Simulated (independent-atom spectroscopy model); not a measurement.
X-ray reflectivity of Sc / Ga₂O₃ / Al₂O₃

Model calculation of the specular X-ray reflectivity by Parratt recursion with Névot-Croce roughness and Henke factors; no beam divergence or background; θ is the grazing angle of incidence, not 2θ. Photon energy 6930.3 eV; layers from the top.

```
layer  density (g/cm³)  thickness (nm)  roughness of its top (nm)
   Sc             2.75            12.5                       0.11
Ga₂O₃              5.5            10.2                       0.28
Al₂O₃             3.95       substrate                       0.14
```

(θ (°), log₁₀ R): (0.100, -0.03), (0.150, -0.05), (0.200, -0.08), (0.250, -0.13), (0.300, -0.23), (0.350, -0.86), (0.400, -1.03), (0.450, -1.00), (0.500, -1.34), (0.550, -2.00), (0.600, -2.84), (0.650, -3.19), (0.700, -4.07), (0.750, -2.87), (0.800, -2.45), (0.850, -2.41), (0.900, -2.65), (0.950, -3.20), (1.000, -4.30), (1.050, -4.12), (1.100, -3.99), (1.150, -3.76), (1.200, -3.37), (1.250, -3.20), (1.300, -3.28), (1.350, -3.65), (1.400, -4.65), (1.450, -4.85), (1.500, -4.19), (1.550, -4.12), (1.600, -4.08), (1.650, -3.91), (1.700, -3.84), (1.750, -4.00), (1.800, -4.56), (1.850, -6.25), (1.900, -4.61), (1.950, -4.31), (2.000, -4.35), (2.050, -4.47)

The reflectivity stays below one half from 0.35° on. Away from its ends the grid shows 5 minima deeper than 0.02 in log₁₀ R, and log₁₀ R is -4.5 at 2.05°.
